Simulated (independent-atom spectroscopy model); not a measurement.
Angle-resolved photoemission from 14 nm ZnSe on Si

Simulated: angle-resolved photoelectron peak ratio of a uniform film on a substrate, with effective attenuation lengths from TPP-2M inelastic mean free paths (nominal band gaps) corrected for elastic scattering by the single-scattering albedo, Dirac-Hartree-Slater cross sections, magic-angle geometry in the dipole approximation. Angles are from the surface normal. Film ZnSe (5.23 g/cm³) on Si (2.33 g/cm³), photon energy 5414.7 eV, peaks Se 2p3/2 (film) and Si 1s (substrate).

Attenuation lengths: 5.34 nm for the film peak in the film, 4.86 nm for the substrate peak in the film and 6.42 nm in the substrate.

The ratio is R = R∞·[1 − exp(−d/(L_f cos θ))]/exp(−d/(L_s cos θ)), with L_f and L_s the first two lengths and R∞ = 0.4638 the ratio of the bulk signals, which holds the third.

| emission angle (°) | film/substrate ratio |
| --- | --- |
| 0 | 7.67 |
| 10 | 8.04 |
| 20 | 9.33 |
| 30 | 12.3 |
| 40 | 19.3 |
| 45 | 26.6 |
| 50 | 40.3 |
| 55 | 69.7 |
